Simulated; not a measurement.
CsPbCl$_{3}$:
```yaml
crystal:
  lattice:
    - [3.89635, 2.24956, 3.19096]
    - [-3.89635, 2.24956, 3.19096]
    - [0.00000, -4.49912, 3.19096]
  atoms:
    - { symbol: Cs, position: [0.50000, 0.50000, 0.50000] }
    - { symbol: Pb, position: [0.00000, 0.00000, 0.00000] }
    - { symbol: Cl, position: [0.50000, 0.01333, 0.98667] }
    - { symbol: Cl, position: [0.98667, 0.50000, 0.01333] }
    - { symbol: Cl, position: [0.01333, 0.98667, 0.50000] }
```

Relaxed with LDA. Special points in fractions of this cell's reciprocal vectors: Γ (0.000, 0.000, 0.000); T (0.500, 0.500, 0.500); H2 (0.502, 0.498, 0.500); H0 (0.500, -0.498, 0.498); L (0.500, 0.000, 0.000); S0 (0.499, -0.499, 0.000); S2 (0.501, 0.000, 0.499); F (0.500, 0.000, 0.500).

**Question.** List the band energies nearest the valence-band maximum at these points for plane-wave PAW LDA.

**Answer.** In eV from the valence-band maximum; about four levels below and three above (degenerate sets whole), none deeper than 8.9 eV; points with the same levels are listed once.

```json
[
 {"k": "Γ", "below": "-2.94 -2.82 -2.82 -2.81", "above": "2.77 3.72 3.72"},
 {"k": "T", "below": "-2.49 -2.46 -2.46 0.00", "above": "1.56 1.57 1.57"},
 {"k": "L", "below": "-3.00 -2.95 -2.94 -1.82", "above": "2.80 4.21 4.74"},
 {"k": "S0", "below": "-3.16 -2.99 -2.48 -0.89", "above": "2.23 2.23 4.66"}
]
```

Space group R32. The workflow started from a Materials Project entry (that database holds measured and hypothetical structures alike); the Crystallography Open Database copy checked does not list it. COD files the formula under space group No. 221, so this cell is another polymorph or a model. Its standing as an ambient phase is unchecked. The LDA relaxation kept the symmetry of its start; of distortions, only those at the zone centre were tested, and some modes there are weakly imaginary. Spin–orbit coupling is left out wherever it is not named.

Potentials: the later of the program's two PAW sets.
